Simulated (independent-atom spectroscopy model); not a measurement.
## La₃Ni₂B₂N₃: calculated X-ray and electron spectroscopy data

Density 6.904 g/cm³ (from a cell in the Crystallography Open Database); formula mass 598 g/mol; mass fractions La 69.7 %, Ni 19.6 %, B 3.6 %, N 7.0 %.

**Photon attenuation.** Calculated by the mixture rule from the Elam, Ravel and Sieber tables (narrow beam).

```
hν (keV)  μ/ρ (cm²/g)  half-value layer (mm)  photo (%)  coherent (%)  incoherent (%)
   8.048        252.3                0.00398       98.8           1.1             0.0
    9.44        207.3                0.00484       98.8           1.2             0.0
      15        60.94                 0.0165       97.3           2.5             0.1
    15.9        52.09                 0.0193       97.1           2.8             0.2
     100        1.717                  0.585       87.9           5.3             6.8
   140.5       0.7366                   1.36       78.3           6.8            14.9
     150       0.6318                   1.59       75.8           7.0            17.2
     511      0.09511                   10.6       17.9           4.6            77.5
   661.7      0.07794                   12.9       11.8           3.4            84.8
     751      0.07146                   14.0        9.6           2.9            87.5
```

**X-ray optical constants.** Computed refractive index n = 1 − δ + iβ (Henke tables, independent atoms, no near-edge structure). The attenuation length counts photoabsorption alone, and no critical angle is given where β exceeds 0.3 δ.

| hν (eV) | δ | β | attenuation length (μm) | critical angle (°) |
| --- | --- | --- | --- | --- |
| 91.84 | 2.250e-02 | 1.810e-02 | 0.0594 | – |
| 676.8 | 1.409e-03 | 3.780e-04 | 0.386 | 3.04 |
| 1930 | 3.050e-04 | 8.471e-05 | 0.604 | 1.42 |
| 2210 | 2.363e-04 | 5.394e-05 | 0.828 | 1.25 |
| 4510.8 | 5.576e-05 | 4.472e-06 | 4.89 | 0.605 |
| 4920 | 4.598e-05 | 3.235e-06 | 6.20 | 0.549 |
| 9251.7 | 1.425e-05 | 1.680e-06 | 6.35 | 0.306 |
| 20600 | 2.911e-06 | 8.533e-08 | 56.1 | 0.138 |
| 22162.9 | 2.511e-06 | 6.471e-08 | 68.8 | 0.128 |

The total electron density is 1.79 per Å³.

**Photoelectron survey.** Simulated survey. Each area is atoms × Dirac-Hartree-Slater cross section × dipole angular factor (unpolarised light) × TPP-2M mean free path, with flat transmission and tabulated elemental binding energies, so there are no chemical shifts. The TPP-2M gap parameter is set to 0, which shortens the paths if the solid is an insulator. Listed are full shells bound by more than 14 eV, with kinetic energy above 150 eV and area above 1 % of the strongest (a doublet is listed only if both partners pass the cuts on binding and kinetic energy, and then whole if its stronger partner passes 1 %); Auger lines and the 2s levels of N, O and F are left out, and shallow levels are bands in real solids.

Conditions: photon energy 1486.7 eV, 45° between source and analyser.

```tsv
binding energy (eV)	assignment	relative intensity
16.8	La 5p3/2	2.8
19.3	La 5p1/2	1.4
34.3	La 5s	1.4
66.2	Ni 3p3/2	5.9
68.0	Ni 3p1/2	3.1
102.5	La 4d5/2	23.5
105.3	La 4d3/2	16.3
110.8	Ni 3s	3.3
188.0	B 1s	1.7
196.0	La 4p3/2	15.9
205.8	La 4p1/2	7.7
274.7	La 4s	6.0
401.6	N 1s	8.3
836.0	La 3d5/2	100.0
852.7	Ni 2p3/2	32.0
853.0	La 3d3/2	68.2
870.0	Ni 2p1/2	16.3
1008.6	Ni 2s	8.9
1128.0	La 3p3/2	29.2
1209.0	La 3p1/2	11.5
```
